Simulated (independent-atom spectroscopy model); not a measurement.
**X-ray reflectivity of WS₂ / La₂O₃ / AlAs / C / Si**

Calculated: specular X-ray reflectivity by Parratt recursion with Névot-Croce roughness and Henke factors; no beam divergence or background; θ is the grazing angle of incidence, not 2θ. Photon energy 10000 eV; layers from the top.

```tsv
layer	density (g/cm³)	thickness (nm)	roughness of its top (nm)
WS₂	7.31	46.4	0.76
La₂O₃	5.88	14.9	0.6
AlAs	3.3	4.97	0.46
C	2.18	12.8	0.7
Si	2.33	substrate	0.49
```

```csv
θ (°),log₁₀ R
0.06,-0.01
0.07,-0.01
0.08,-0.01
0.09,-0.02
0.1,-0.02
0.11,-0.02
0.12,-0.02
0.13,-0.02
0.14,-0.03
0.15,-0.03
0.16,-0.03
0.17,-0.03
0.18,-0.04
0.19,-0.04
0.2,-0.05
0.21,-0.05
0.22,-0.06
0.23,-0.07
0.24,-0.08
0.25,-0.09
0.26,-0.11
0.27,-0.16
0.28,-0.30
0.29,-0.55
0.3,-0.68
0.31,-0.82
0.32,-1.08
0.33,-1.07
0.34,-1.04
0.35,-1.28
0.36,-1.58
0.37,-1.41
0.38,-1.34
0.39,-1.52
0.4,-1.81
0.41,-1.83
0.42,-1.72
0.43,-1.75
0.44,-1.90
0.45,-2.04
```

The reflectivity stays below one half from 0.28° on. Away from its ends the grid shows 3 minima deeper than 0.02 in log₁₀ R, and log₁₀ R is -2.0 at 0.45°.
